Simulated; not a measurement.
Here is the system:

CrCl$_{3}$:
```cif
data_Cl6Cr2
_chemical_formula_sum 'Cr2 Cl6'
_space_group_name_H-M_alt 'P 1'
_space_group_IT_number 1
_cell_length_a 5.97456
_cell_length_b 5.97456
_cell_length_c 6.13364
_cell_angle_alpha 80.923
_cell_angle_beta 99.077
_cell_angle_gamma 60.030
loop_
_space_group_symop_operation_xyz
  'x, y, z'
loop_
_atom_site_label
_atom_site_type_symbol
_atom_site_fract_x
_atom_site_fract_y
_atom_site_fract_z
_atom_site_occupancy
Cr1 Cr 0.83342 0.83342 0.00000 1
Cr2 Cr 0.16658 0.16658 0.00000 1
Cl1 Cl 0.42622 0.92793 0.77173 1
Cl2 Cl 0.57378 0.07207 0.22827 1
Cl3 Cl 0.92793 0.42622 0.22827 1
Cl4 Cl 0.07207 0.57378 0.77173 1
Cl5 Cl 0.78110 0.21890 0.76963 1
Cl6 Cl 0.21890 0.78110 0.23037 1
```
The run is spin-polarised.

This is the r²SCAN+D4-relaxed structure.

All from the unnamed program at the r²SCAN+D4 level (PAW), unless another level is named. Estimate the magnetic order.

ferromagnetic.

And the Bader charges?

Cr +1.64, Cl -0.55 e.

Space group C2/m. The first step of the workflow began from a Materials Project structure, measured or hypothetical; the Crystallography Open Database copy checked does not list it. COD files the formula under space group No. 153, so this cell is another polymorph or a model. Whether it is the stable phase at ambient conditions was not checked. Symmetry was held in the r²SCAN+D4 relaxation; whether a distortion lowers the energy is not shown. The final state is ferromagnetic, chosen from 2 collinear starts compared on coarse meshes (ties went to the first, and starts can fall back to one state), not a proven ground state. The cell holds one layer, so antiparallel stacking of ferromagnetic layers, the known low-temperature order of CrCl$_{3}$, was not tried. Other orbital occupations within this spin state were not tried. No Hubbard U is applied.

Potentials: the later of the program's two PAW sets.
